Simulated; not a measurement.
CuAu: stiffness from a series of strains

```yaml
crystal:
  lattice:
    - [2.80000, 0.00000, 0.00000]
    - [0.00000, 2.80000, 0.00000]
    - [0.00000, 0.00000, 3.67000]
  atoms:
    - { symbol: Cu, position: [0.50000, 0.50000, 0.50000] }
    - { symbol: Au, position: [0.00000, 0.00000, 0.00000] }
```

Atoms are numbered in the order listed.

The conventional cell has a = 2.800 Å, b = 2.800 Å, c = 3.670 Å, α = 90.00°, β = 90.00°, γ = 90.00°. Cu (atom 1) is surrounded by 8 Au at 2.70 Å and 4 Cu at 2.80 Å. Au (atom 2) is surrounded by 8 Cu at 2.70 Å and 4 Au at 2.80 Å.

The cell is COD entry 9004223, as deposited and not checked against the literature; nothing was relaxed.

Spin–orbit coupling is left out, though it moves levels of the heavy atoms by tenths of an eV or more.

Computed with DFT, PBEsol, all-electron LAPW, scalar-relativistic.

Settings: a Γ-centred 13×13×10 k mesh, Fermi–Dirac smearing of 0.05 eV, basis error target 0.25 meV/atom, no spin polarisation.

The strain is applied along the Cartesian axes of the cell as listed (the other components stay zero). Fractional coordinates are held (clamped ions).

σ is the change of stress from the unstrained cell, whose pressure is -2.02 GPa (positive in compression); in σ tension is positive, so slopes are stress–strain coefficients at that pressure. In a metal the k mesh adds noise.

Only quantities that a quadratic follows smoothly over the whole series are listed; rougher ones are left out.

| εzz | σzz (GPa) | σxx (GPa) |
| --- | --- | --- |
| -0.0200 | -3.73 | -3.09 |
| 0.0000 | 0.00 | 0.00 |
| 0.0100 | 1.83 | 1.34 |
| 0.0200 | 3.50 | 2.61 |

Task: Fit the series and read off the stiffness at zero strain.

Result: Least-squares fits y = p0 + p1 x + p2 x² to the rows give σzz (GPa): p1 = 181, p2 = -330; σxx (GPa): p1 = 142, p2 = -580. So C33 = 181 GPa and C13 = 142 GPa, for these axes.

Task: One run, at εzz = -0.0100, is withheld. Predict its row.

Result: The fits give -1.82, -1.49; the run gave -1.89, -1.45.

Time and hardware: 5 timed runs behind this (inputs of 2 atoms) needed 73 s to 2.4 min of wall time each (median 85 s), on one thread of Arm Neoverse V1 or Arm Neoverse V2. Launch command: `dft run input.yaml --threads 1 --pin off --max-ram 3072MiB --backend cpu --events-out ev --progress --plain --runs-dir out`. The hosts were shared, so the times are rough. The program was a development build.
